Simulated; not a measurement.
## A decomposition energy, worked out: AlC6

These are results of DFT PBE+D3(BJ), scalar-relativistic, plane waves, PAW, not measurements. All cells share a 420 eV cutoff and Γ-centred k meshes spaced at most about 0.3 Å⁻¹ (about 0.25 or finer for metals, 2π included). No spin polarisation.

Energies over the elements count from the elements' standard structures at the same level, with no fitted energy shifts.

Temperature and zero-point effects are left out. In AlC6 P6/mmm an odd number of electrons in the primitive cell allows no gap without spin; a larger cell or a magnetic state could open one.

A trial structure of AlC6 (reached from: Al between graphite sheets, stage 1; relaxed: space group P6/mmm (No. 191), a = 4.270 Å, c = 5.842 Å) has a formation energy of 0.315 eV/atom. It holds C–C nets (shortest 1.42 Å). At its composition the lowest mixture among the elements and 1 reference phase computed alike (others may be missing) consists of these:

| phase | source | ΔE_f (eV/atom) |
| --- | --- | --- |
| C (solid) | element | 0.000 |
| Al4C3 (R-3m) | COD | -0.112 |

Q: Write the balanced decomposition and find its energy per atom, per formula unit and per mole of formula units.

A: Balancing Al and C gives 4 AlC6 → 21 C + Al4C3. The left side holds 28 atoms, and the products take 21/28 (C) and 7/28 (Al4C3) of them. The mixture therefore lies at 21/28 × (0.000) + 7/28 × (-0.112) = -0.028 eV/atom. The reaction energy is -0.028 − (0.315) = -0.343 eV/atom. Times 7 atoms that is -2.401 eV per AlC6, and times 96.485 it is -232 kJ per mole of AlC6. Decomposition is downhill, so the trial structure is unstable against this mixture.
